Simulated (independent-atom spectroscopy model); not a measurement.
# Rb₂Nd₂MgW₄O₁₆: electron backscattering and penetration

Material: Rb₂Nd₂MgW₄O₁₆, density 6.754 g/cm³ (from a DFT-relaxed cell). Simulated by single-scattering Monte Carlo in a thick homogeneous target (6000 tracks per energy, so values carry statistical noise): Dirac partial-wave elastic cross sections of free atoms and continuous slowing down by the Joy-Luo formula, without straggling or secondary electrons. Tracks are followed down to 3 % of the beam energy or 100 eV, whichever is larger.

Input settings:

```yaml
task: "sem"
elements: ["Rb", "Nd", "Mg", "W", "O"]
counts: [2, 2, 1, 4, 16]
density: 6.754   # g/cm^3
beam_energy: [3, 5, 7]   # keV
tilt: 45   # deg
```

Beam tilt 45° from the normal.

| beam (keV) | backscatter coefficient | mean exit energy / beam energy | depth holding 99 % of tracks (nm) | median deposition depth (nm) | radius holding 90 % of exits (nm) |
| --- | --- | --- | --- | --- | --- |
| 3 | 0.42 | 0.72 | 73 | 19 | 42 |
| 5 | 0.45 | 0.74 | 160 | 41 | 86 |
| 7 | 0.46 | 0.75 | 260 | 68 | 140 |

Run: 0.45 s of CPU time on 1 thread of Intel(R) Xeon(R) Processor @ 2.60GHz (shared host), peak memory 0.87 GiB.
